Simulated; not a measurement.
**Al3SiPd2: balancing the decomposition**

Level of theory: DFT PBE, scalar-relativistic, plane waves, PAW. All cells share a 420 eV cutoff and Γ-centred k meshes spaced at most about 0.3 Å⁻¹ (about 0.25 or finer for metals, 2π included). No spin polarisation.

The zero of energy is the elements' standard structures at the same level; no fitted shifts are applied.

These are static total energies at zero pressure.

A trial structure of Al3SiPd2 (reached from: LaAl2Cu3 type (Cmmm); relaxed: space group Cmmm (No. 65), a = 5.407 Å, b = 8.745 Å, c = 4.320 Å) has a formation energy of -0.210 eV/atom. At its composition the lowest mixture among the elements and 11 reference phases computed alike (others may be missing) consists of these:

| phase | source | ΔE_f (eV/atom) |
| --- | --- | --- |
| Si (solid) | element | -0.001 |
| Al3Pd2 (P-3m1) | Materials Project | -0.764 |

The lowest database cell of Si (-0.001) lies slightly below the reference, hence the non-zero entry.

Question: Write the balanced decomposition and find its energy per atom, per formula unit and per mole of formula units.

Answer: Balancing Al, Si and Pd gives Al3SiPd2 → Si + Al3Pd2. The left side holds 6 atoms, and the products take 1/6 (Si) and 5/6 (Al3Pd2) of them. The mixture therefore lies at 1/6 × (-0.001) + 5/6 × (-0.764) = -0.637 eV/atom. The reaction energy is -0.637 − (-0.210) = -0.427 eV/atom. Times 6 atoms that is -2.562 eV per Al3SiPd2, and times 96.485 it is -247 kJ per mole of Al3SiPd2. Decomposition is downhill, so the trial structure is unstable against this mixture.
